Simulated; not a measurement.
NbTe2:
```xyz
3
Lattice="3.7013 0.0000 0.0000 -1.8506 3.2054 0.0000 0.0000 0.0000 6.9637" Properties=species:S:1:pos:R:3 pbc="T T T"
Nb     0.0000     0.0000     0.0000
Te     1.8506     1.0685     5.1522
Te     0.0000     2.1369     1.8115
```
The run started spin-polarised and ended weakly ferromagnetic, with -0.18 μB per cell (↓ is the majority spin) on a 13×13×6 k-mesh. A 10×10×5 mesh at nearly the same geometry gave -0.25 μB, so the spin splittings are rough.

Relaxed with r²SCAN+D4. Special points in fractions of this cell's reciprocal vectors: Γ (0.000, 0.000, 0.000); M (0.500, 0.000, 0.000); K (0.333, 0.333, 0.000); A (0.000, 0.000, 0.500); L (0.500, 0.000, 0.500); H (0.333, 0.333, 0.500).

Task: List the band energies nearest the Fermi level at these points for plane-wave PAW r²SCAN+D4.

Result: In eV from the Fermi level; about four levels below and three above (degenerate sets whole), none deeper than 8.9 eV; points with the same levels are listed once.

```
k                            below                above
---  -----------------------------  -------------------
Γ ↑        -2.40 -2.40 -0.63 -0.34  0.09 0.09 0.92 0.92
M ↑        -2.89 -2.65 -1.11 -0.68       1.58 2.09 3.09
K ↑  -4.46 -4.46 -2.94 -2.94 -2.92       1.34 1.56 1.56
A ↑        -4.43 -3.25 -2.36 -2.36       0.09 0.09 0.68
L ↑        -2.80 -1.61 -1.09 -0.75       1.58 2.17 3.27
H ↑        -4.39 -3.51 -2.77 -2.77       0.92 0.92 1.35
Γ ↓        -0.63 -0.53 -0.13 -0.13  0.94 0.94 3.59 3.59
M ↓        -2.90 -2.70 -1.10 -0.85       1.37 1.88 3.03
K ↓  -4.48 -4.48 -2.97 -2.97 -2.92       1.13 1.38 1.38
A ↓        -2.41 -2.41 -0.13 -0.13       0.48 0.74 0.74
L ↓        -2.84 -1.62 -1.27 -0.74       1.37 1.97 3.21
H ↓        -4.44 -3.51 -2.79 -2.79       0.75 0.75 1.15
```

Space group P-3m1 (CdI2 type). The first step of the workflow began from a Materials Project structure, measured or hypothetical; the Crystallography Open Database copy checked does not list it. COD files the formula under space group No. 12, so this cell is another polymorph or a model. Its standing as an ambient phase is unchecked. The r²SCAN+D4 relaxation kept the symmetry of its start; its stability against distortions is not shown here. The final state is ferromagnetic, the only order run, not a proven ground state. The cell computed holds one magnetic atom, so no antiferromagnetic order was within reach. Other orbital occupations within this spin state were not tried. No Hubbard U is applied. Spin–orbit coupling is left out wherever it is not named.

Potentials: the later of the program's two PAW sets.
